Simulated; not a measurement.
Here is the system:

CoPdN₂:
```cif
data_CoN2Pd
_chemical_formula_sum 'Co1 Pd1 N2'
_space_group_name_H-M_alt 'P 1'
_space_group_IT_number 1
_cell_length_a 6.21480
_cell_length_b 6.21480
_cell_length_c 6.21480
_cell_angle_alpha 25.693
_cell_angle_beta 25.693
_cell_angle_gamma 25.693
loop_
_space_group_symop_operation_xyz
  'x, y, z'
loop_
_atom_site_label
_atom_site_type_symbol
_atom_site_fract_x
_atom_site_fract_y
_atom_site_fract_z
_atom_site_occupancy
Co1 Co 0.50000 0.50000 0.50000 1
Pd1 Pd 0.00000 0.00000 0.00000 1
N1 N 0.89107 0.89107 0.89107 1
N2 N 0.10893 0.10893 0.10893 1
```
The run is spin-polarised; directions of the spins, atom by atom: ↑ 0 0 0.

This is the r²SCAN-relaxed structure.

Q: All from DFT-r²SCAN with PAW potentials, unless another level is named. Predict the electronic character.

A: metallic (no gap).

Q: Next, the formation energy from the elements (no fitted shifts)?

A: 0.44 eV/atom.

Q: Give the density of states at the Fermi level.

A: 0.58 states/eV per atom (mean over ±0.08 eV).

Space group R-3m. The start of the workflow was typed in or built on a structure type; neither database checked (COD, Materials Project) lists it. Whether it is the stable phase at ambient conditions was not checked. The r²SCAN relaxation kept the symmetry of its start; its stability against distortions is not shown here. Magnetic state: ferromagnetic, the only order run, not a proven ground state. Its formation energy is positive at this level, so the cell may be metastable or incomplete. Other orbital occupations within this spin state were not tried. No Hubbard U is applied. The references are the lowest solids computed at this level, not always the standard phases (solids in place of the gases). Spin–orbit coupling is left out wherever it is not named.

Potentials: the later of the program's two PAW sets.
